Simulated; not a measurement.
# AcSn2 (AlB2-type structure)

Level of theory: DFT, PBEsol, scalar-relativistic, no spin polarisation; plane waves to 600 eV with PAW datasets, 8×8×8 k-mesh, Gaussian smearing of 0.05 eV; PAW files: the program's generated set soft_2.

```cif
data_structure
_symmetry_space_group_name_H-M 'P 1'
_symmetry_Int_Tables_number 1
_cell_length_a 5.0260
_cell_length_b 5.0260
_cell_length_c 4.3004
_cell_angle_alpha 90.000
_cell_angle_beta 90.000
_cell_angle_gamma 120.000
_cell_volume 94.08
loop_
_atom_site_label
_atom_site_type_symbol
_atom_site_fract_x
_atom_site_fract_y
_atom_site_fract_z
_atom_site_occupancy
Ac1 Ac 0.00000 0.00000 0.00000 1
Sn1 Sn 0.33333 0.66667 0.50000 1
Sn2 Sn 0.66667 0.33333 0.50000 1
```

The start was a prototype's sites filled with these elements, not a measured cell.

Q: Which orbitals carry the states at the Fermi level, and how many states are there?

A: Within 0.1 eV of it: Sn 5p 38 %, Ac 6d 36 %, Sn 5s 14 % (shares among the projected shells; no valence p shell of Ac is among them). The density of states at the Fermi level is about 1.9 states/eV per cell, averaged over 0.3 eV.

Density of states (tetrahedra, averaged over 0.3 eV; states/eV per cell of 3 atoms; energy in eV from the Fermi level; projections on Löwdin-orthogonalised atomic orbitals, summed over sites):

| E | total | Ac 5f | Ac 6d | Sn 5p | Sn 5s | Ac 7s |
| --- | --- | --- | --- | --- | --- | --- |
| -7.60 | 0.1 | 0.0 | 0.0 | 0.0 | 0.1 | 0.0 |
| -7.30 | 0.9 | 0.0 | 0.1 | 0.2 | 0.5 | 0.0 |
| -7.00 | 1.0 | 0.0 | 0.1 | 0.3 | 0.6 | 0.0 |
| -6.70 | 1.0 | 0.0 | 0.1 | 0.3 | 0.5 | 0.0 |
| -6.40 | 0.8 | 0.0 | 0.1 | 0.2 | 0.4 | 0.0 |
| -6.10 | 0.6 | 0.0 | 0.1 | 0.2 | 0.3 | 0.0 |
| -5.80 | 0.5 | 0.0 | 0.1 | 0.1 | 0.3 | 0.0 |
| -5.50 | 0.4 | 0.0 | 0.0 | 0.1 | 0.2 | 0.0 |
| -5.20 | 0.3 | 0.0 | 0.0 | 0.1 | 0.2 | 0.0 |
| -4.90 | 0.3 | 0.0 | 0.0 | 0.1 | 0.2 | 0.0 |
| -4.60 | 0.3 | 0.0 | 0.0 | 0.1 | 0.1 | 0.0 |
| -4.30 | 0.5 | 0.0 | 0.0 | 0.2 | 0.1 | 0.0 |
| -4.00 | 0.5 | 0.0 | 0.1 | 0.3 | 0.1 | 0.1 |
| -3.70 | 0.9 | 0.0 | 0.1 | 0.6 | 0.1 | 0.1 |
| -3.40 | 2.3 | 0.1 | 0.4 | 1.6 | 0.1 | 0.1 |
| -3.10 | 2.0 | 0.1 | 0.3 | 1.4 | 0.1 | 0.1 |
| -2.80 | 1.7 | 0.1 | 0.3 | 1.2 | 0.0 | 0.0 |
| -2.50 | 1.1 | 0.0 | 0.2 | 0.8 | 0.0 | 0.0 |
| -2.20 | 1.1 | 0.0 | 0.2 | 0.7 | 0.0 | 0.1 |
| -1.90 | 1.6 | 0.1 | 0.4 | 1.0 | 0.1 | 0.1 |
| -1.60 | 2.2 | 0.1 | 0.6 | 1.2 | 0.1 | 0.1 |
| -1.30 | 2.7 | 0.1 | 1.0 | 1.3 | 0.2 | 0.0 |
| -1.00 | 2.6 | 0.1 | 1.0 | 1.3 | 0.2 | 0.0 |
| -0.70 | 1.4 | 0.1 | 0.5 | 0.6 | 0.1 | 0.0 |
| -0.40 | 1.6 | 0.1 | 0.6 | 0.6 | 0.2 | 0.0 |
| -0.10 | 2.0 | 0.1 | 0.7 | 0.8 | 0.3 | 0.1 |
| 0.20 | 1.8 | 0.1 | 0.6 | 0.6 | 0.2 | 0.1 |
| 0.50 | 1.6 | 0.2 | 0.6 | 0.6 | 0.1 | 0.0 |
| 0.80 | 1.5 | 0.2 | 0.6 | 0.6 | 0.1 | 0.0 |
| 1.10 | 2.3 | 0.3 | 0.9 | 0.8 | 0.1 | 0.1 |
| 1.40 | 2.1 | 0.3 | 0.9 | 0.7 | 0.1 | 0.1 |
| 1.70 | 2.5 | 0.3 | 1.2 | 0.6 | 0.1 | 0.1 |
| 2.00 | 3.0 | 0.4 | 1.5 | 0.7 | 0.1 | 0.2 |
| 2.30 | 2.7 | 0.5 | 1.1 | 0.6 | 0.1 | 0.2 |
| 2.60 | 1.9 | 0.4 | 0.9 | 0.3 | 0.1 | 0.1 |
| 2.90 | 3.2 | 0.6 | 1.6 | 0.4 | 0.2 | 0.2 |
| 3.20 | 4.1 | 0.9 | 1.9 | 0.5 | 0.2 | 0.3 |
| 3.50 | 4.4 | 1.2 | 1.9 | 0.5 | 0.2 | 0.3 |
| 3.80 | 4.4 | 1.8 | 1.4 | 0.6 | 0.2 | 0.2 |
| 4.10 | 4.8 | 2.4 | 1.2 | 0.6 | 0.2 | 0.2 |
| 4.40 | 5.7 | 3.4 | 1.1 | 0.6 | 0.2 | 0.2 |
| 4.70 | 8.5 | 6.2 | 1.1 | 0.5 | 0.2 | 0.2 |
| 5.00 | 11.1 | 8.7 | 0.9 | 0.6 | 0.4 | 0.2 |
| 5.30 | 10.1 | 7.3 | 1.2 | 0.8 | 0.4 | 0.3 |
| 5.60 | 5.0 | 2.9 | 0.7 | 0.8 | 0.1 | 0.3 |
| 5.90 | 4.3 | 1.9 | 0.5 | 1.1 | 0.1 | 0.2 |

With 49 valence electrons in the calculation's cell and no magnetic order, the bands, two electrons each, can't all be full or empty: band theory demands a metal.

No spin–orbit coupling, a notable omission for heavy elements.

Cost: the PBEsol single point behind this (3 atoms in its input) needed 21 s of wall time on 4 threads (processor not recorded). The program was a development build.
